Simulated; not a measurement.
Input file for the program:

Input:
```yaml
crystal:
  lattice:
    - [3.6489356938, 0.0, 0.0]
    - [-1.8244678469, 3.1600710076, 0.0]
    - [0.0, 0.0, 11.7570971769]
  atoms:
    - { symbol: La, position: [0.0, 0.0, 0.0] }
    - { symbol: La, position: [0.0, 0.0, 0.5] }
    - { symbol: La, position: [0.3333333333, 0.6666666667, 0.25] }
    - { symbol: La, position: [0.6666666667, 0.3333333333, 0.75] }
kpoints:
  mp_grid: { grid: [13, 13, 4] }
  band_path:
    path:
      - [[0.0, 0.0, 0.0], [0.5, 0.0, 0.0], [0.3333333333, 0.3333333333, 0.0], [0.0, 0.0, 0.0], [0.0, 0.0, 0.5], [0.5, 0.0, 0.5], [0.3333333333, 0.3333333333, 0.5], [0.0, 0.0, 0.5]]  # Γ-M-K-Γ-A-L-H-A
      - [[0.5, 0.0, 0.5], [0.5, 0.0, 0.0]]  # L-M
      - [[0.3333333333, 0.3333333333, 0.5], [0.3333333333, 0.3333333333, 0.0]]  # H-K
    npoints: 12
basis: { xc_grid: 2 }
hamiltonian:
  xc: pbesol
  pseudopotentials: { kind: paw }
scf:
  n_extra_bands: 8
  convergence: { dr2_threshold: 0.0000000001 }
  occupations: { method: gaussian, width: 0.1 }
checkpoint: { write: metal.run }
output:
  forces: true
  stress: true
  eigenvalues: true
  cutoff_correction: 700 eV
  dos:
    e_range: [-15.0, 12.0]
    de: 0.05
    nscf_kmesh: { grid: [20, 20, 6] }
    projected: { site_lists: { cell: [La] } }
```

Output (shortened):

```
La: projections on atomic orbitals take those of the free atom [Kr 4d10] 4f0 5s2 5p6 5d1 6s2, of charge +0.00 (hamiltonian.pseudopotentials.projection_atoms) …
Pseudopotential: La, paw, valence charge 11
Functional definition: PBEsol
Crystal: 4 atoms, lattice volume = 135.570 Å³
Basis set: ecut = 420 eV, 2631 PW (Γ), exchange–correlation on 50×50×160 points (8 copies of the dense FFT grid, shifted against one another)
Bands: 30, of which v1, the nominal top of the filled ones, is band 22 counted from 1 (21 counted from 0)
Symmetry: 24 space group operations
Space group: P63/mmc (ITA 194), of the structure as read, at distance tolerance 5.1e-5 Å
k-points: 63 of 676
SCF iter   1: F=—  HF=-24645.128310 eV  |F-HF|=—  |Δ(HF+E_count)|=         —  Δρ=4.24e-3  dr2=2.61e-2  ethr=1.77e-3  ⟨swp⟩=6.7  Hψ=9528  notcnv=0
preconditioner: auto → Kerker (q_TF=auto, 2.262 Å⁻¹)
SCF iter   2: F=—  HF=-24645.123273 eV  |F-HF|=—  |Δ(HF+E_count)|=   5.04e-3  Δρ=2.69e-3  dr2=1.14e-2  ethr=5.92e-5  ⟨swp⟩=2.3  Hψ=3305  notcnv=0  defer=4
SCF iter   3: F=—  HF=-24645.121488 eV  |F-HF|=—  |Δ(HF+E_count)|=   1.79e-3  Δρ=3.87e-4  dr2=1.82e-4  ethr=2.59e-5  ⟨swp⟩=2.1  Hψ=2506  notcnv=0  defer=4
SCF iter   4: F=—  HF=-24645.121475 eV  |F-HF|=—  |Δ(HF+E_count)|=   1.29e-5  Δρ=1.13e-4  dr2=1.58e-5  ethr=4.13e-7  ⟨swp⟩=2.3  Hψ=2505  notcnv=0  defer=4
SCF iter   5: F=—  HF=-24645.121506 eV  |F-HF|=—  |Δ(HF+E_count)|=   3.12e-5  Δρ=2.69e-5  dr2=9.26e-7  ethr=3.59e-8  ⟨swp⟩=2.2  Hψ=2324  notcnv=0  defer=4
SCF iter   6: F=—  HF=-24645.121505 eV  |F-HF|=—  |Δ(HF+E_count)|=   7.86e-7  Δρ=7.57e-6  dr2=1.92e-7  ethr=2.10e-9  ⟨swp⟩=2.3  Hψ=3102  notcnv=0  defer=4
SCF iter   7: F=—  HF=-24645.121505 eV  |F-HF|=—  |Δ(HF+E_count)|=   2.25e-8  Δρ=1.42e-6  dr2=2.61e-9  ethr=4.37e-10  ⟨swp⟩=2.0  Hψ=2279  notcnv=0  defer=4
SCF iter   8: F=-24645.121505 eV  HF=-24645.121505 eV  |F-HF|=2.91e-11  |Δ(HF+E_count)|=  2.33e-10  Δρ=2.87e-7  dr2=9.95e-11  ethr=1.00e-12  ⟨swp⟩=14.5  Hψ=11379  notcnv=0
SCF 1 converged in 8 iterations: F = -24645.121505 eV  dr2 = 9.95e-11
NSCF: frozen V_eff on 111 k-points
NSCF: frozen V_eff on 176 k-points
SCF converged after 8 iterations
Free energy (F): -24645.121505 eV
Harris-Foulkes:  -24645.121505 eV  (|F-HF|=2.91e-11)
Internal energy: -24645.089581 eV  (E = F + TS)
E sigma→0 (E₀):  -24645.105543 eV
Entropy (-TS):   -0.031924 eV (-7.981 meV/atom)
Estimated correction to a cutoff of 700 eV: -0.001282 eV
Fermi energy:    12.140291 eV
--- Per-component energies (eV) ---
  E_band       = -128.514675
  E_kinetic    = 777.657868
  E_local      = -1218.437767  (includes V_loc(G=0)·N_el)
  E_nonlocal   = 385.697484
  E_hartree    = 387.827294
  E_xc         = -555.476580
  E_vxc        = -591.856223  (∫ρ·V_xc dr)
  E_paw        = -21313.098974  (= ΣΔE_a)
  E_vpaw       = -257.230459  (= ΣTr[D̂ρ^β])
  E_aug_tail   = -0.000001  (compensation charges beyond the density's cutoff)
  E_ewald      = -3109.936943
  E_core_change = 0.678038  (= ΣΔE_core)
  E_smearing   = -0.031924  (= −TS)
  E_closure    =  0.000000  (closes the sum)
  Σ components = -24645.121505   (vs F -24645.121505, Δ=0.00e0)
  [band-id]    e_kinetic+e_local+e_nonlocal+2·e_hartree+e_vxc+e_vpaw+e_augmentation_tail = -128.514511   (vs E_band -128.514675, Δ=1.64e-4)
--- Forces (eV/Å), atoms counted from 1 ---
  atom   1  La     0.00000000     0.00000000     0.00000000
  atom   2  La     0.00000000     0.00000000     0.00000000
  atom   3  La     0.00000000     0.00000000     0.00000000
  atom   4  La     0.00000000     0.00000000     0.00000000
  max |Σ_I F_I| component: 4.63e-18 eV/Å
--- Stress (GPa, compression-positive) ---
        0.003481       0.000000       0.000000
        0.000000       0.003481       0.000000
        0.000000       0.000000      -0.000750
  P = ⅓ Tr σ = 0.0021 GPa (0.021 kbar)
--- Band table (eV; the first three rows and the last of 63) ---
  k-point 0: bands = ["-20.6289", "-20.4892", "-20.4795", "-20.3330", "-5.1897", "-4.3379", "-4.3276", "-3.6107", "-3.6107", "-3.4923", "-3.4923", "-3.4869", "-3.4869", "-3.3643", "-3.3643", "-3.3339", "8.9520", "10.2311", "10.3130", "10.3265", "12.6844", …
  k-point 1: bands = ["-20.6181", "-20.5406", "-20.4271", "-20.3448", "-5.1281", "-4.6738", "-3.9715", "-3.6016", "-3.6016", "-3.5365", "-3.5365", "-3.4421", "-3.4421", "-3.4169", "-3.3740", "-3.3740", "9.0905", "9.9514", "10.2646", "10.4150", "12.6760", …
  k-point 2: bands = ["-20.5873", "-20.5873", "-20.3780", "-20.3780", "-4.9496", "-4.9496", "-3.6461", "-3.6461", "-3.5757", "-3.5757", "-3.5757", "-3.5757", "-3.4014", "-3.4014", "-3.4014", "-3.4014", "9.4663", "9.4663", "10.3480", "10.3480", "12.8732", …
  k-point 62: bands = ["-20.2941", "-20.2941", "-20.2713", "-20.2713", "-4.7914", "-4.7914", "-4.7073", "-4.7073", "-4.4352", "-4.4352", "-4.3220", "-4.3220", "-3.8581", "-3.8581", "-3.7532", "-3.7532", "10.8347", "10.8347", "11.6906", "11.6906", "12.0949", …
```

Cost: around 70 core-seconds (rough) on shared cores.

Space group P6_3/mmc (dhcp (α-La type)). The PBEsol relaxation kept the symmetry of its start. Scalar-relativistic: spin–orbit coupling is off unless named, which matters more the heavier the elements.

Potentials: the later of the program's two PAW sets.

The program is a plane-wave DFT code.
